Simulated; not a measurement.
Given:

SrO:
```cif
data_OSr
_chemical_formula_sum 'Sr1 O1'
_space_group_name_H-M_alt 'P 1'
_space_group_IT_number 1
_cell_length_a 3.62229
_cell_length_b 3.62229
_cell_length_c 3.62229
_cell_angle_alpha 60.000
_cell_angle_beta 60.000
_cell_angle_gamma 60.000
loop_
_space_group_symop_operation_xyz
  'x, y, z'
loop_
_atom_site_label
_atom_site_type_symbol
_atom_site_fract_x
_atom_site_fract_y
_atom_site_fract_z
_atom_site_occupancy
Sr1 Sr 0.50000 0.50000 0.50000 1
O1 O 0.00000 0.00000 0.00000 1
```

This is the PBEsol-relaxed structure.

Problem. All from PBEsol in a plane-wave PAW code, unless another level is named. Predict the smallest direct gap on the standard path.

Solution. 3.27 eV.

Problem. Give the hole effective mass, band 1 of 3 at the edge.

Solution. 4.1 along [100], 4.1 along [110], 1.2 along [111] (mₑ).

Problem. Predict the gap with spin–orbit coupling.

Solution. 3.18 eV.

Space group Fm-3m (rock salt). Symmetry was held in the PBEsol relaxation. Scalar-relativistic: spin–orbit coupling is off unless named, which matters more the heavier the elements.

Potentials: the earlier of the program's two PAW sets. The files were generated under PBE; for other functionals the program regenerates the frozen cores, and for LDA and PBEsol the local potential too.
